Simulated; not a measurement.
AlBN2 (chalcopyrite, I-42d), plane-wave PAW PBEsol. The conduction-band minimum lies at Γ, with 1 equivalent valley. Second derivatives d²E/dk² of the lowest band at one valley (eV·Å²), along Cartesian directions:

| direction | d²E/dk² |
|---|---|
| [100] | 21.73 |
| [010] | 21.73 |
| [001] | 17.96 |
| [110] | 21.72 |
| [101] | 19.84 |
| [011] | 19.84 |

Task: Find the principal effective masses, the density-of-states mass and the conductivity mass.

Result: Off-diagonal terms follow from H_xy = H[110] − (H_xx + H_yy)/2, and m*/mₑ = 7.620 eV·Å² over each eigenvalue: 0.35, 0.35, 0.42. One valley's DOS mass (m₁m₂m₃)^(1/3) = 0.37, conductivity mass 3/(Σ 1/mᵢ) = 0.37 mₑ.

Task: What effective density of states Nc follows at 300 K for parabolic valleys?

Result: Nc = 2.509e19 × 1 × (0.37)^(3/2) ≈ 5.6e18 cm⁻³.

Task: With the computed static dielectric constant 9.41 (mean of the diagonal), estimate a hydrogenic donor's binding energy and radius.

Result: E = 13.606 eV × 0.37/9.41² ≈ 57 meV; a = 0.529 Å × ε/m* ≈ 13 Å. Semilocal masses tend to be too small where the gap is.

The start of the workflow was typed in or built on a structure type; neither database checked (COD, Materials Project) lists it. Its standing as an ambient phase is unchecked. The cell was relaxed with PBEsol under the symmetry of its start; of distortions, only those at the zone centre were tested.

Potentials: the earlier of the program's two PAW sets. The files were generated under PBE; for other functionals the program regenerates the frozen cores, and for LDA and PBEsol the local potential too.
